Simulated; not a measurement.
A run. Input:

Input:
```yaml
crystal:
  lattice:
    - [5.0996412609, 0.0, 0.0]
    - [-2.5498206304, 4.4164188821, 0.0]
    - [0.0, 0.0, 9.3725772449]
  atoms:
    - { symbol: Ti, position: [0.6720958684, 0.0059480782, 0.3815111274] }
    - { symbol: Ti, position: [0.3279041316, 0.9940519218, 0.6184888726] }
    - { symbol: Ti, position: [0.9940519218, 0.6661477902, 0.3815111274] }
    - { symbol: Ti, position: [0.0059480782, 0.3338522098, 0.6184888726] }
    - { symbol: Ti, position: [0.3338522098, 0.3279041316, 0.3815111274] }
    - { symbol: Ti, position: [0.6661477902, 0.6720958684, 0.6184888726] }
    - { symbol: Ti, position: [0.9940519218, 0.3279041316, 0.1184888726] }
    - { symbol: Ti, position: [0.0059480782, 0.6720958684, 0.8815111274] }
    - { symbol: Ti, position: [0.3338522098, 0.0059480782, 0.1184888726] }
    - { symbol: Ti, position: [0.6661477902, 0.9940519218, 0.8815111274] }
    - { symbol: Ti, position: [0.6720958684, 0.6661477902, 0.1184888726] }
    - { symbol: Ti, position: [0.3279041316, 0.3338522098, 0.8815111274] }
    - { symbol: O, position: [0.3333333333, 0.6666666667, 0.75] }
    - { symbol: O, position: [0.6666666667, 0.3333333333, 0.25] }
    - { symbol: O, position: [0.0, 0.0, 0.75] }
    - { symbol: O, position: [0.0, 0.0, 0.25] }
kpoints:
  mp_grid: { grid: [9, 9, 5] }
basis: { xc_grid: 2 }
hamiltonian:
  xc: pbesol
  pseudopotentials: { kind: paw }
scf:
  occupations: { method: gaussian, width: 0.05 }
relax:
  f_tol: 0.002
  max_steps: 60
  cell: { stress_tol: 0.015 }
output: { eigenvalues: true }
```

Output (shortened):

```
Pseudopotential: Ti, paw, valence charge 12
Pseudopotential: O, paw, valence charge 6
Functional definition: PBEsol
Crystal: 16 atoms, lattice volume = 211.091 Å³
Basis set: ecut = 420 eV, 4153 PW (Γ), exchange–correlation on 72×72×128 points (8 copies of the dense FFT grid, shifted against one another)
Bands: 101, of which v1, the nominal top of the filled ones, is band 84 counted from 1 (83 counted from 0)
Symmetry: 12 space group operations
Space group: P-31c (ITA 163), of the structure as read, at distance tolerance 6.0e-5 Å
k-points: 50 of 405
SCF 1 converged in 8 iterations: F = -31943.686683 eV  dr2 = 1.87e-8
relax step   1: F+E_penalty+E_count = -31943.68668263 eV  Δ(F+E_penalty+E_count) = +0.000e0 eV  max|allowed force component| = 1.265e-2 eV/Å  Δτ_max = 0.0000 Å  P = -0.014 GPa  Ω = 211.091 Å³  (8 SCF iters, dr2 threshold 1.00e-7 eV, accepted)
Crystal: 16 atoms, lattice volume = 210.988 Å³
SCF 2 converged in 6 iterations: F = -31943.686838 eV  dr2 = 2.05e-9
relax step   2: F+E_penalty+E_count = -31943.68683763 eV  Δ(F+E_penalty+E_count) = -1.550e-4 eV  max|allowed force component| = 6.551e-3 eV/Å  Δτ_max = 0.0011 Å  P = +0.063 GPa  Ω = 210.988 Å³  energy of the carried Pulay correction = +1.559e-4 eV  (6 SCF …
Crystal: 16 atoms, lattice volume = 211.052 Å³
SCF 3 converged in 8 iterations: F = -31943.686812 eV  dr2 = 1.84e-12
relax step   3: F+E_penalty+E_count = -31943.68681153 eV  Δ(F+E_penalty+E_count) = -1.289e-4 eV  max|allowed force component| = 1.220e-3 eV/Å  Δτ_max = 0.0007 Å  P = +0.011 GPa  Ω = 211.052 Å³  energy of the carried Pulay correction = +5.906e-5 eV  (8 SCF iters, accepted)
Crystal: 16 atoms, lattice volume = 211.059 Å³
SCF 4 converged in 6 iterations: F = -31943.686801 eV  dr2 = 6.26e-12
relax step   4: F+E_penalty+E_count = -31943.68680113 eV  Δ(F+E_penalty+E_count) = +1.039e-5 eV  max|allowed force component| = 2.201e-4 eV/Å  Δτ_max = 0.0001 Å  P = +0.002 GPa  Ω = 211.059 Å³  energy of the carried Pulay correction = +4.749e-5 eV  (6 SCF …
Crystal: 16 atoms, lattice volume = 211.059 Å³
SCF 5 converged in 9 iterations: F = -31943.686737 eV  dr2 = 4.16e-15
relax step   5: F+E_penalty+E_count = -31943.68673719 eV  Δ(F+E_penalty+E_count) = +6.394e-5 eV  max|allowed force component| = 2.211e-4 eV/Å  Δτ_max = 0.0000 Å  P = +0.002 GPa  Ω = 211.059 Å³  stress off target by 4.76e-3 GPa  SCF on the basis re-selected at …
SCF converged after 9 iterations
Stability not checked: this state was not tested for a lower state beside it, because too few of the mixer's solves of this state at the end of the SCF gave a …
Free energy (F): -31943.686737 eV
Harris-Foulkes:  -31943.686737 eV  (|F-HF|=0.00e0)
Internal energy: -31943.674610 eV  (E = F + TS)
E sigma→0 (E₀):  -31943.680673 eV
Entropy (-TS):   -0.012127 eV (-0.758 meV/atom)
Fermi energy:    14.715255 eV
--- Per-component energies (eV) ---
  E_band       = -1650.899576
  E_kinetic    = 3988.158513
  E_local      = -10452.360074  (includes V_loc(G=0)·N_el)
  E_nonlocal   = 299.376283
  E_hartree    = 4273.305688
  E_xc         = -1462.204822
  E_vxc        = -1846.315740  (∫ρ·V_xc dr)
  E_paw        = -12878.484313  (= ΣΔE_a)
  E_vpaw       = -2186.380822  (= ΣTr[D̂ρ^β])
  E_aug_tail   = 0.010890  (compensation charges beyond the density's cutoff)
  E_ewald      = -15713.290538
  E_core_change = 1.813763  (= ΣΔE_core)
  E_smearing   = -0.012127  (= −TS)
  E_closure    = 0.000000  (closes the sum)
  Σ components = -31943.686737   (vs F -31943.686737, Δ=0.00e0)
--- Forces (eV/Å), atoms counted from 1 ---
  atom   1  Ti    -0.00004118    -0.00019881     0.00022109
  atom   2  Ti     0.00004118     0.00019881    -0.00022109
  atom   3  Ti     0.00019276     0.00006374     0.00022109
  atom   4  Ti    -0.00019276    -0.00006374    -0.00022109
  atom   5  Ti    -0.00015158     0.00013507     0.00022109
  atom   6  Ti     0.00015158    -0.00013507    -0.00022109
  atom   7  Ti     0.00015158     0.00013507    -0.00022109
  atom   8  Ti    -0.00015158    -0.00013507     0.00022109
  atom   9  Ti     0.00004118    -0.00019881    -0.00022109
  atom  10  Ti    -0.00004118     0.00019881     0.00022109
  atom  11  Ti    -0.00019276     0.00006374    -0.00022109
  atom  12  Ti     0.00019276    -0.00006374     0.00022109
  atom  13  O      0.00000000     0.00000000     0.00000000
  atom  14  O      0.00000000     0.00000000     0.00000000
  atom  15  O      0.00000000     0.00000000     0.00000000
  atom  16  O      0.00000000     0.00000000     0.00000000
  max |Σ_I F_I| component: 4.11e-17 eV/Å
--- Stress (GPa, compression-positive) ---
        0.000424       0.000000       0.000000
        0.000000       0.000424       0.000000
        0.000000       0.000000       0.004761
  P = ⅓ Tr σ = 0.0019 GPa (0.019 kbar)
--- Band table (eV; the first three rows and the last of 50) ---
  k-point 0: bands = ["-41.9527", "-41.9001", "-41.8576", "-41.8041", "-41.7956", "-41.7956", "-41.7928", "-41.7928", "-41.7905", "-41.7905", "-41.7877", "-41.7877", "-18.8089", "-18.6018", "-18.5606", "-18.5517", "-18.5517", "-18.4922", "-18.4922", …
  k-point 1: bands = ["-41.9494", "-41.9094", "-41.8483", "-41.8075", "-41.7955", "-41.7955", "-41.7933", "-41.7933", "-41.7900", "-41.7900", "-41.7879", "-41.7879", "-18.7913", "-18.5964", "-18.5838", "-18.5421", "-18.5421", "-18.5338", "-18.4863", …
  k-point 2: bands = ["-41.9399", "-41.9256", "-41.8318", "-41.8172", "-41.7949", "-41.7949", "-41.7942", "-41.7942", "-41.7891", "-41.7891", "-41.7884", "-41.7884", "-18.7407", "-18.6641", "-18.5815", "-18.5617", "-18.5157", "-18.5157", "-18.4861", …
  k-point 49: bands = ["-41.8660", "-41.8603", "-41.8603", "-41.8427", "-41.8364", "-41.8364", "-41.8054", "-41.8014", "-41.8014", "-41.7819", "-41.7786", "-41.7786", "-18.6976", "-18.6365", "-18.6365", "-18.5432", "-18.5391", "-18.5391", "-18.4867", …
--- Relaxed structure (4 steps of the walk, 3 accepted, 1 SCFs on fresh bases) ---
  F+E_penalty+E_count = -31943.68673719 eV   max|allowed force component| = 2.211e-4 eV/Å   (the final SCF, on the basis selected at the relaxed cell)
  cell:  # Å, volume = 211.0595 Å³
    - [5.099896949429739, -2.8868932574054947e-11, 0.0]
    - [-2.5499484746898684, 4.416640314903351, 0.0]
    - [0.0, 0.0, 9.370254971338381]
  atoms:
    - { symbol: Ti, position: [0.6720873974654265, 0.005972358167314697, 0.3815863979514025] }
    - { symbol: Ti, position: [0.3279126025345736, 0.9940276418326852, 0.6184136020485973] }
    - { symbol: Ti, position: [0.9940276418326854, 0.6661150392981118, 0.3815863979514025] }
    - { symbol: Ti, position: [0.005972358167314729, 0.33388496070188833, 0.6184136020485973] }
    - { symbol: Ti, position: [0.3338849607018884, 0.3279126025345736, 0.3815863979514025] }
    - { symbol: Ti, position: [0.6661150392981119, 0.6720873974654266, 0.6184136020485973] }
    - { symbol: Ti, position: [0.9940276418326854, 0.32791260253457355, 0.11841360204859742] }
    - { symbol: Ti, position: [0.005972358167314729, 0.6720873974654265, 0.8815863979514026] }
    - { symbol: Ti, position: [0.3338849607018883, 0.0059723581673146965, 0.11841360204859742] }
    - { symbol: Ti, position: [0.6661150392981121, 0.9940276418326857, 0.8815863979514026] }
    - { symbol: Ti, position: [0.6720873974654265, 0.6661150392981117, 0.11841360204859742] }
    - { symbol: Ti, position: [0.3279126025345736, 0.3338849607018882, 0.8815863979514026] }
    - { symbol: O, position: [0.33333333333333337, 0.6666666666666667, 0.7499999999999999] }
    - { symbol: O, position: [0.6666666666666667, 0.3333333333333333, 0.24999999999999997] }
    - { symbol: O, position: [0.0, 0.0, 0.7499999999999999] }
    - { symbol: O, position: [0.0, 0.0, 0.24999999999999997] }
```

Cost: roughly 6 core-minutes on shared cores.

The first step of the workflow began from a Materials Project structure, measured or hypothetical; the Crystallography Open Database files this formula in space group No. 163, but the cells were not matched. Its standing as an ambient phase is unchecked. The PBEsol relaxation kept the symmetry of its start; its stability against distortions is not shown here. No spin polarisation was allowed.

Potentials: the later of the program's two PAW sets.

The program is a plane-wave DFT code.
